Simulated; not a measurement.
PbS (rock salt, Fm-3m) at seven volumes, HSE06 in a plane-wave PAW code, scaled uniformly. One row is withheld.

```tsv
V (Å³/atom)	P (GPa)	gap on the k-mesh (eV)
24.179	6.60	0.42
24.976	4.04	0.58
25.773	1.86	0.73
26.571	0.00	0.86
27.368	?	?
28.165	-2.94	1.08
28.962	-4.10	1.17
```

Question: Fit the shown pressures and predict the withheld one.

Answer: P = (3/2)B₀(x^(7/2) − x^(5/2))[1 + (3/4)(B′ − 4)(x − 1)] with x = (V₀/V)^(2/3). Least squares on the six rows gives V₀ = 26.571 Å³/atom, B₀ = 57.2 GPa, B′ = 4.27. At V = 27.368, x = 0.9805 and P = -1.59 GPa. The run itself gave -1.59 GPa.

Question: Do the same for the gap.

Answer: A parabola in y = ln(V/V₀) gives E_g = 0.86 + (4.1)y + (-6)y² eV; at y = 0.0296 that is 0.98 eV. The run gave 0.98 eV.

Symmetry was held in the HSE06 relaxation. Spin–orbit coupling is left out wherever it is not named.

Potentials: the later of the program's two PAW sets.
